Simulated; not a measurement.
The computed numbers are results of PBE, scalar-relativistic (collinear spin) in a plane-wave PAW code at 420 eV, 12×12×12 k-mesh, Gaussian smearing of 0.05 eV; PAW files: the program's generated set soft_2.

A compound XF2 has these computed properties.

```yaml
Space_group: R-3m (No. 166)
Conventional_cell: a = 3.200 Å, b = 3.200 Å, c = 23.284 Å, α = 90.00°, β = 90.00°, γ = 120.00°
Volume: 22.94 Å³/atom
Band_gap: zero (metallic)
Density_of_states_at_the_Fermi_level: 0.83 states/(eV·atom)
Magnetic_state: ferromagnetic
Site_spin_moments: X 0.38 μB
Spin_moment_of_the_cell: 0.55 μB
f_electrons_orthogonalised_atomic_orbitals: X 1.69
Formation_energy_from_the_elements_0_K_uncorrected: -2.75 eV/atom
```

Sites: X on 3a, F on 6c.

Task: Which element is X?
A. Th
B. Pa
C. Ac
D. Ra

Result: B. X is Pa, so the compound is PaF2.

The cell came from substitution into a structure type; whether the compound takes it is for experiment to say.

Semilocal functionals without a Hubbard U often give a metal, as here, for f-electron compounds that are insulators. No spin–orbit coupling, a notable omission for heavy elements. The run wasn't fully tested for a lower electronic state. The program warned that the potential is rough where the density is thin (voids or gaps), so long spacings are poorly fixed. Site moments are of spin, integrated over atomic spheres. The structure is built of weakly bound layers, and this functional has no dispersion term, so their spacing and all that hangs on it (volume, the soft elastic constants, low modes, dielectric constants) are poorly given.

The run behind this (3 atoms in its input, 2 SCF iterations) took 54 s on 2 threads of Intel Xeon Platinum 8124M (Skylake/Cascade Lake), with a peak memory of 1.5 GiB. The command was `dft run input.yaml --threads 2 --pin off --max-ram 3072MiB --backend cpu --events-out ev --progress --plain --runs-dir out`. The host was shared, so the time is rough. The program was a development build.
